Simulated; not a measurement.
## Relaxing PaGa in the NaTl-type structure

Method: PBEsol, scalar-relativistic; collinear spin; PAW, 420 eV, Γ-centred 8×8×8 mesh, 0.05 eV Gaussian smearing. The datasets are the program's generated set soft_2.

This is a trial structure made by placing the elements on a prototype's sites, so it needn't be the stable form.

The first cell:

```cif
data_structure
_symmetry_space_group_name_H-M 'P 1'
_symmetry_Int_Tables_number 1
_cell_length_a 5.1157
_cell_length_b 5.1157
_cell_length_c 5.1157
_cell_angle_alpha 60.000
_cell_angle_beta 60.000
_cell_angle_gamma 60.000
_cell_volume 94.67
loop_
_atom_site_label
_atom_site_type_symbol
_atom_site_fract_x
_atom_site_fract_y
_atom_site_fract_z
_atom_site_occupancy
Pa1 Pa 0.75000 0.75000 0.75000 1
Pa2 Pa 0.50000 0.50000 0.50000 1
Ga1 Ga 0.00000 0.00000 0.00000 1
Ga2 Ga 0.25000 0.25000 0.25000 1
```

Starting moments (μB, in the order of the atoms): 2.0, 2.0, 0.0, 0.0.

The first steps of the search for zero pressure:

```csv
run,level,k-mesh,kind,V (Å³/atom),P (GPa),gap on the mesh (eV)
1,PBEsol,8×8×8,fixed cell,23.67,-9.9,metal
2,PBEsol,8×8×8,fixed cell,22.48,-7.0,metal
```

Problem. At which volume does PBEsol reach zero pressure?

Solution. About 20.5 Å³/atom, about 13 % under the start.

The steps that followed:

```csv
run,level,k-mesh,kind,V (Å³/atom),P (GPa),E − E(final) (meV/atom),gap on the mesh (eV)
3,PBEsol,8×8×8,fixed cell,21.36,-3.4,8.9,metal
4,PBEsol,8×8×8,fixed cell,20.54,0.1,0.0,metal
```

The cell is relaxed to zero pressure at this level.

The final structure (symmetry read at 0.01 Å). It takes space group Fd-3m (No. 227, cubic). Conventional cell: a = 6.901 Å, b = 6.901 Å, c = 6.901 Å, α = 90.00°, β = 90.00°, γ = 90.00°. Pa (site symmetry -43m) has 4 Pa at 2.99 Å and 4 Ga at 2.99 Å as nearest neighbours. Around Ga (site symmetry -43m) lie 4 Pa at 2.99 Å and 4 Ga at 2.99 Å. (Shells end 15 % past the nearest neighbour.)

| atom | site | symmetry | x | y | z |
| --- | --- | --- | --- | --- | --- |
| Pa | 8a | -43m | 0.2500 | 0.2500 | 0.2500 |
| Ga | 8b | -43m | 0.0000 | 0.0000 | 0.5000 |

At the final geometry the gap, band path included, is zero (metallic) and no site carries a moment. The equation of state gives B0 = 97 GPa. Against the elements' standard states, run alike and uncorrected, the formation energy is 0.23 eV/atom, so this structure is unstable against them at this level. The runs in the table took roughly 1.8 core-minutes.

No spin–orbit coupling, a notable omission for heavy elements. The starting moments died out; a magnetic state reached from other starts isn't excluded.
